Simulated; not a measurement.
Problem. Free-standing sheets of P (a Pm layer with ten atoms per cell, not black phosphorene) and CoCl2 (1T layer, ferromagnetic) are relaxed with the unnamed program at the r²SCAN+D4 level (PAW). Aligned at the vacuum level, what band offsets and what type of junction result?

Solution. P: VBM -5.24, CBM -3.88 eV; CoCl2: VBM -6.89, CBM -5.34 eV. Valence offset 1.65 eV (P higher), conduction offset 1.46 eV (CoCl2 lower): type III (broken gap) at this level. CoCl2's CBM lies only just below P's VBM, and r²SCAN without a U tends to underestimate the gaps of 3d halides, so a higher level may well give type II.

Natural alignment of Kohn–Sham levels: no interface dipole, strain or quasiparticle shift.

Spin orders computed, not proven ground states: CoCl2, 1T layer ferromagnetic. All cells were relaxed under the symmetry of their starts (and spin orders); stability against distortions was not tested throughout.

Potentials: the later of the program's two PAW sets.
